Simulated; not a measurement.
**Structure relaxation, VPt2**

The start is a generated cell, VPt2 placed in the AFLOW prototype A2B_hP6_191_h_e (C_h, as in Cu2Te). The structure is fully relaxed (lattice and positions, P = 0) with PBEsol (plane waves to 420 eV, PAW, scalar-relativistic). The first steps use a coarse 10×10×5 k-mesh.

Initial structure:
```
CELL_PARAMETERS angstrom
      3.88240     0.00000     0.00000
     -1.94120     3.36226     0.00000
      0.00000     0.00000     6.64049
ATOMIC_POSITIONS crystal
  Pt 0.33333 0.66667 0.16000
  Pt 0.66667 0.33333 0.16000
  Pt 0.66667 0.33333 0.84000
  Pt 0.33333 0.66667 0.84000
  V  0.00000 0.00000 0.30600
  V  0.00000 0.00000 0.69400
```
Spin-polarised start, with parallel moments on V.

Q: How large is the pressure on the unrelaxed cell, and of which sign?

A: +128 GPa (positive: the cell is compressed).

Q: By how much does the energy per atom fall from start to end?

A: 2.49 to 2.50 eV/atom (the two k-meshes of the run give this range).

Q: How does the volume change?

A: +8.9 %, from 14.45 to 15.73 Å³/atom.

Q: What band gap does the relaxed structure have at this level?

A: Zero (metallic).

Q: What magnetic moments remain?

A: Zero (the starting moments vanished).

Q: What does it relax into? Give the structure.

A: 
Space group P6/mmm (No. 191); a = b = 4.551 Å, c = 2.631 Å, α = β = 90.00°, γ = 120.00°

| atom | site | symmetry | x | y | z |
|---|---|---|---|---|---|
| Pt | 2d | -6m2 | 0.3333 | 0.6667 | 0.5000 |
| V | 1b | 6/mmm | 0.0000 | 0.0000 | 0.5000 |

The space group stays P6/mmm (No. 191) (the run could not lower it), with 3 atoms in the primitive cell. Final values are on a 12×12×18 k-mesh of the relaxed cell. No spin polarisation in the result: the starting moments vanished.

The run could not lose the symmetry of its start, so the end can be a saddle point.

The relaxed structure here is a generated cell of VPt2: the first start was made by placing the elements on the sites of a structure type, and the end was not matched to a known phase here, so it may be hypothetical.
